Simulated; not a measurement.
Solids that conduct heat least

A short materials screen. When phonons scatter at every half wavelength, the thermal conductivity falls to a floor that sound speeds and atom density alone fix.

The reference row is sapphire. High-temperature limit of the Cahill–Pohl model. A layer 10 nm thick carries 1 GW/m².

Data:

Where the numbers come from: v_l, v_t, Young's modulus: PBE, elastic tensor, Hill average; volume per atom: PBE, relaxed cell; gap: PBE.

Model: κ_min = k_B n^(2/3)(v_l + 2v_t)/2.48 = 0.5567 (v_l + 2v_t)/V^(2/3); drop = flux × thickness/κ_min; relative value = κ_min/κ_min,ref.

| crystal | v_l (km/s) | v_t (km/s) | V (Å³/atom) | Young's modulus (GPa) | E_g (eV) | κ_min (W/(m·K)) | temperature drop (K) | κ_min (relative) |
|---|---|---|---|---|---|---|---|---|
| sapphire (α-Al2O3), reference | 10.48 | 6.14 | 8.76 | 361 | 5.85 | 2.982 | 3.4 | 1.00 |
| CdSiP2 (chalcopyrite) | 5.72 | 3.19 | 21.67 | 100 | 1.42 | 0.867 | 12 | 0.29 |
| 4H-SiC | 12.05 | 7.64 | 10.50 | 431 | 2.22 | 3.173 | 3.2 | 1.06 |
| Ge3N4 (P6₃/m) | 7.40 | 3.93 | 12.73 | 205 | 1.82 | 1.558 | 6.4 | 0.52 |

Runs started from generated or typed cells of the structure named: CdSiP2. Spin–orbit coupling is left out unless named; it moves the gap of Ge3N4 by under 0.05 eV; no shift is given for CdSiP2.

Worked example:

Worked for 4H-SiC:

1. κ_min = 0.5567 × (12.05 + 2 × 7.64)/10.50^(2/3) = 3.173 W/(m·K)
2. temperature drop: 1 GW/m² × 10 nm/3.173 = 3.2 K
3. relative κ_min: 3.173/2.982 = 1.06

Result:

By relative κ_min (lowest first): CdSiP2 (0.29 ± 0.013), Ge3N4 (0.52 ± 0.023), sapphire (1.00 ± 0.044) ≈ 4H-SiC (1.06 ± 0.047). The ± follows from allowances picked for this note (v_l 5 %, v_t 5 %, volume per atom 4 %), carried to first order and added in quadrature, each row's own inputs moving alone; ≈ joins neighbours closer than their two ± added in quadrature. At the edge of that rule, so that a last digit could turn the call: sapphire and 4H-SiC. On this figure 2 of 3 candidates do clearly better than the reference.

Caveats:

κ_min estimates the floor for disordered forms near or above the Debye temperature; it is no prediction for the crystal, which as a rule conducts more, and far more where bonds are stiff. Only crystals with gaps over 1.2 eV at this level were drawn, so that electrons carry little heat when undoped. Where several phases of a formula are at hand, those over 0.1 eV/atom above the lowest were not drawn (by r²SCAN where it compared them, else by the largest value; a layered or molecular lowest phase counts only with a dispersion term); other phases could lie lower still. Crystals of Pb, Bi, Tl or Hg, those whose gap spin–orbit coupling moves by over 0.3 eV, and those of Te, I or Sb with no such test at hand were not drawn. Values belong to the structures named, which need not be the stable ones; other polymorphs differ. Rows were sampled with a lean to familiar crystals, related or not, whatever their agreement with measurement; tables with many equal figures were not kept. Limits of the draw: no hydrogen; for moduli and speeds, an anisotropy index under 2.5, no layered crystals; no unfamiliar magnets, and cubic perovskites only if shown or known to be stable. As a rule kept out of such tables: 4f compounds, open-shell compounds run without a Hubbard term, cells found unstable in the tests at hand, cells close to a higher symmetry, and runs set to a pressure or over 12 % in volume from the crystal's fullest run.
